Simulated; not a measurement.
AgRhO2 in space group R-3m (No. 166; Ag on 3a, Rh on 3b, O on 6c) at seven volumes, PBE (plane waves, PAW), shape and atoms relaxed at each. One row is withheld.

```tsv
V (Å³/atom)	P (GPa)	gap on the k-mesh (eV)
11.944	16.32	0.54
12.338	10.00	0.51
12.732	?	?
13.126	0.00	0.46
13.519	-3.89	0.39
13.913	-7.17	0.31
14.307	-9.90	0.24
```

### Question
Fit the shown pressures and predict the withheld one.

### Answer
P = (3/2)B₀(x^(7/2) − x^(5/2))[1 + (3/4)(B′ − 4)(x − 1)] with x = (V₀/V)^(2/3). Least squares on the six rows gives V₀ = 13.126 Å³/atom, B₀ = 140 GPa, B′ = 4.52. At V = 12.732, x = 1.0205 and P = 4.57 GPa. The run itself gave 4.59 GPa.

### Question
Do the same for the gap.

### Answer
A parabola in y = ln(V/V₀) gives E_g = 0.45 + (-1.7)y + (-9)y² eV; at y = -0.0305 that is 0.49 eV. The run gave 0.49 eV.

The first step of the workflow began from a Materials Project structure, measured or hypothetical; the Crystallography Open Database copy checked does not list it. Its standing as an ambient phase is unchecked. The PBE relaxation kept the symmetry of its start; whether a distortion lowers the energy is not shown. The run is not spin-polarised. Spin–orbit coupling is left out wherever it is not named.

Potentials: the later of the program's two PAW sets.
